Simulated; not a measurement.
Values for one crystal, relaxed and computed with r²SCAN (plane waves, PAW); other levels are named.

```yaml
volume_per_atom: 9.50 Å³
electronic_character: metallic (no gap)
Poisson's ratio: 0.34
debye_temperature_from_the_elastic_constants: 465 K
Formation energy from the elements (no fitted shifts): -0.062 eV/atom
Pressure derivative B′: 3.1
Density of states at the Fermi level: 0.36 states/eV per atom (mean over ±0.08 eV)
```

Which of these materials gives this?
A. ReB2, P6/mmm (Re on 1a, B on 2d)
B. Ti6Ge2B, P-62m (Ti on 3f, Ti on 3g, Ge on 2c, B on 1b)
C. B2Ir, P6_3/mmc (Ir on 2c, B on 4f)
D. AlBPd3, cubic perovskite

C, B2Ir, P6_3/mmc (Ir on 2c, B on 4f)

The start of the workflow was typed in or built on a structure type; neither database checked (COD, Materials Project) lists it. Whether it is the stable phase at ambient conditions was not checked. Symmetry was held in the r²SCAN relaxation; whether a distortion lowers the energy is not shown. The run is not spin-polarised. As this level gives no gap, shear constants depend on the k-mesh and smearing (Fermi–Dirac, 0.1 eV here). On the denser mesh and wider smearing of the elastic run this cell carries a stress of 0.6 GPa. The references are the lowest solids computed at this level, not always the standard phases. Spin–orbit coupling is left out wherever it is not named.

Potentials: the earlier of the program's two PAW sets. The files were generated under PBE; for other functionals the program regenerates the frozen cores, and for LDA and PBEsol the local potential too.
